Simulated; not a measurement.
MoSi2-type PaOs2

The computed numbers are results of PBEsol, scalar-relativistic (collinear spin) in a plane-wave PAW code at 420 eV, Γ-centred 12×12×12 mesh, 0.05 eV Gaussian smearing. The datasets are the program's generated set soft_2.

```yaml
crystal:
  lattice:
    - [-1.82990, 1.82990, 4.05119]
    - [1.82990, -1.82990, 4.05119]
    - [1.82990, 1.82990, -4.05119]
  atoms:
    - { symbol: Pa, position: [0.00000, 0.00000, 0.00000] }
    - { symbol: Os, position: [0.30751, 0.30751, 0.00000] }
    - { symbol: Os, position: [0.69249, 0.69249, 0.00000] }
```

The start was a prototype's sites filled with these elements, not a measured cell.

Magnetic state: non-magnetic, site spin moments none.

Problem. Which orbitals carry the states at the Fermi level, and how many states are there?

Solution. Within 0.1 eV of it: Os 5d 61 %, Pa 5f 19 %, Pa 6d 11 % (shares among the projected shells; no valence p shell of Os is among them; no valence p shell of Pa is among them). The density of states at the Fermi level is about 3 states/eV per cell, averaged over 0.3 eV.

Density of states (tetrahedra, averaged over 0.4 eV; states/eV per cell of 3 atoms; energy in eV from the Fermi level):

| E (eV) | DOS |
| --- | --- |
| -6.45 | 0.4 |
| -6.05 | 1.9 |
| -5.65 | 1.8 |
| -5.25 | 2.1 |
| -4.85 | 3.0 |
| -4.45 | 5.2 |
| -4.05 | 4.7 |
| -3.65 | 4.2 |
| -3.25 | 3.4 |
| -2.85 | 2.5 |
| -2.45 | 3.1 |
| -2.05 | 5.1 |
| -1.65 | 4.2 |
| -1.25 | 2.3 |
| -0.85 | 3.0 |
| -0.45 | 3.2 |
| -0.05 | 3.0 |
| 0.35 | 2.4 |
| 0.75 | 4.5 |
| 1.15 | 4.6 |
| 1.55 | 7.9 |
| 1.95 | 8.8 |
| 2.35 | 8.3 |
| 2.75 | 5.4 |
| 3.15 | 3.3 |
| 3.55 | 1.8 |
| 3.95 | 1.4 |

The calculation's cell holds 45 valence electrons, an odd number. Without magnetic order each band takes two, so one stays part-filled and the crystal must be a metal. (Only strong correlation, outside this picture, could make a Mott insulator of it.)

No spin–orbit coupling, a notable omission for heavy elements. The starting moments died out; a magnetic state reached from other starts isn't excluded.

Timing: the run behind this (3 atoms in its input, 2 SCF iterations) needed 37 s (wall time) on 4 threads (processor not recorded). The program was a development build.
